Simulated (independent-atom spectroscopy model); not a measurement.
**X-ray reflectivity of VO₂ / PbS / SnO₂ / La₂O₃ / Si**

Simulated: specular X-ray reflectivity by Parratt recursion with Névot-Croce roughness and Henke factors; no beam divergence or background; θ is the grazing angle of incidence, not 2θ. Photon energy 8047.8 eV; layers from the top.

| layer | density (g/cm³) | thickness (nm) | roughness of its top (nm) |
| --- | --- | --- | --- |
| VO₂ | 4.2 | 7.73 | 0.26 |
| PbS | 7.17 | 17.2 | 0.67 |
| SnO₂ | 6.49 | 9.93 | 0.33 |
| La₂O₃ | 5.68 | 13.6 | 0.38 |
| Si | 2.33 | substrate | 0.18 |

(θ (°), log₁₀ R): (0.070, -0.01), (0.090, -0.02), (0.110, -0.02), (0.130, -0.03), (0.150, -0.03), (0.170, -0.04), (0.190, -0.04), (0.210, -0.05), (0.230, -0.06), (0.250, -0.07), (0.270, -0.09), (0.290, -0.12), (0.310, -0.18), (0.330, -0.31), (0.350, -0.69), (0.370, -1.35), (0.390, -1.84), (0.410, -2.24), (0.430, -2.79), (0.450, -1.84), (0.470, -1.99), (0.490, -2.70), (0.510, -1.98), (0.530, -1.80), (0.550, -2.02), (0.570, -2.17), (0.590, -2.02), (0.610, -2.06), (0.630, -2.31), (0.650, -2.26), (0.670, -2.10), (0.690, -2.22), (0.710, -2.70), (0.730, -2.87), (0.750, -2.45), (0.770, -2.41), (0.790, -2.76), (0.810, -3.56), (0.830, -3.21), (0.850, -3.01), (0.870, -3.30), (0.890, -3.82), (0.910, -3.38), (0.930, -3.28), (0.950, -3.78), (0.970, -4.07), (0.990, -3.24), (1.010, -3.06), (1.030, -3.32), (1.050, -4.16), (1.070, -3.54), (1.090, -3.12), (1.110, -3.12), (1.130, -3.46), (1.150, -3.81), (1.170, -3.46), (1.190, -3.34), (1.210, -3.54), (1.230, -3.85), (1.250, -3.59)

The reflectivity stays below one half from 0.33° on. Away from its ends the grid shows 11 minima deeper than 0.02 in log₁₀ R, and log₁₀ R is -3.6 at 1.25°.
